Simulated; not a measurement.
## Sr₉Cr₂N₈, one structure, two calculations

Cell: a Materials Project structure (computed, not necessarily an observed phase), taken as it stands.

```cif
data_Sr9Cr2N8
_symmetry_space_group_name_H-M 'C2/m'
_symmetry_Int_Tables_number 12
_cell_length_a 20.1874
_cell_length_b 5.2421
_cell_length_c 8.5100
_cell_angle_alpha 90.000
_cell_angle_beta 112.130
_cell_angle_gamma 90.000
loop_
_atom_site_label
_atom_site_type_symbol
_atom_site_symmetry_multiplicity
_atom_site_Wyckoff_symbol
_atom_site_fract_x
_atom_site_fract_y
_atom_site_fract_z
Sr1 Sr 2 d 0.5000 0.0000 0.5000
Sr2 Sr 4 i 0.0400 0.0000 0.2410
Sr4 Sr 4 i 0.3256 0.0000 0.5518
Sr6 Sr 4 i 0.4133 0.0000 0.0093
Sr8 Sr 4 i 0.8039 0.0000 0.1727
Cr Cr 4 i 0.1920 0.0000 0.1965
N12 N 4 i 0.1143 0.0000 0.0150
N14 N 4 i 0.1840 0.0000 0.3904
N16 N 4 i 0.2753 0.0000 0.1815
N18 N 4 i 0.5364 0.0000 0.2439
```

One atom of each set is listed; the run and its k-mesh use a cell of 19 atoms with edges of 10.43, 10.43, 8.51 Å.

First run. The numbers come from a DFT calculation (PBE, plane waves and PAW, scalar-relativistic, collinear spin, 420 eV cutoff, Γ-centred 6×6×4 k-points, Fermi–Dirac smearing 0.02 eV). Start moments as typed (μB): 3 on each Cr, none on the rest.

```
site  V_zz (10²¹ V/m²)     η  m (μB)
 Sr1             -26.1  0.31   -0.01
 Sr2            -14.96  0.57   -0.01
 Sr4            -10.81  0.91    0.00
 Sr6              5.71  0.05    0.00
 Sr8              5.25  0.60   -0.01
  Cr             11.85  0.10   -0.01
 N12              3.70  0.49    0.00
 N14              4.23  0.09    0.00
 N16              3.80  0.60    0.00
 N18              0.60  0.68    0.00
```

Second run. The same atoms and settings, except that the mesh is 7×7×4 and the Fermi–Dirac smearing is 0.05 eV.

Question: Given the first result, estimate the second.

Answer: 

```tsv
site	V_zz	η	change of V_zz	m (μB)
Sr1	-25.9	0.35	+0.15	0.00
Sr2	-14.94	0.57	+0.02	0.00
Sr4	-10.83	0.91	-0.02	0.00
Sr6	5.73	0.06	+0.02	0.00
Sr8	5.34	0.59	+0.09	0.00
Cr	11.84	0.10	-0.01	0.00
N12	3.70	0.49	0.00	0.00
N14	4.23	0.09	0.00	0.00
N16	3.80	0.60	0.00	0.00
N18	0.62	0.69	+0.02	0.00
```

The largest change of V_zz is on Sr1, from -26.1 to -25.9. In per cent, |V_zz| changes by -1 to +2 on Sr, 0 on Cr, 0 on N (all sites that start above 2). The absolute magnetisation of the cell goes from 0.4 to 0.0 μB.

Without spin–orbit coupling (the program notes it for Sr) the gradients can shift by some per cent, and by up to a factor of two, as the program warns.
For the first run: Semilocal functionals can leave a metal where correlation in the d or f shell opens a gap in the real compound, and that would change the values at and beside Cr. The run lost most of its start moments on Cr; a state with other moments may lie lower. The magnetic order is the one that the run reached from its start moments, not necessarily the measured one (the real compound may not order at all).
For the second run: Semilocal functionals make gaps too small and can close them, so the real compound need not be a metal. The start moments die out, and the run ends without spin.

Of two timed runs behind this (inputs of 19 atoms), the shorter took 19 min of wall time and the longer 24 min, on 2 threads of Intel Xeon at 2.5 GHz (Skylake/Cascade Lake). Launch command: `dft run input.yaml --threads 2 --pin off --max-ram 5120MiB --backend cpu --events-out ev --progress --plain --runs-dir out`. The hosts were shared, and the program was a development build.
